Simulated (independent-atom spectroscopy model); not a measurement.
# Ion backscattering of Pr₄RuI₅

Material: Pr₄RuI₅, density 5.62 g/cm³ (from a DFT-relaxed cell). Simulated ion backscattering from a thin film (Rutherford cross sections with L'Ecuyer screening, mean atomic weights, no energy loss or resonances); ideal resolution, and atoms about as light as the ion give no peak.

Conditions: 1.5 MeV ⁴He ions, scattering angle 165°.

| energy (keV) | assignment | relative intensity | kinematic factor | cross section (b/sr) |
| --- | --- | --- | --- | --- |
| 1284 | Ru | 13.8 | 0.8557 | 4.55 |
| 1325 | I | 100.0 | 0.8833 | 6.60 |
| 1341 | Pr | 99.0 | 0.8943 | 8.16 |

Question: How do the shares of the listed intensity compare with the atomic fractions?

Answer: I: 47.0 % of the intensity, 50.0 % of the atoms; Pr: 46.5 % of the intensity, 40.0 % of the atoms; Ru: 6.5 % of the intensity, 10.0 % of the atoms. The Rutherford cross section grows roughly as Z².
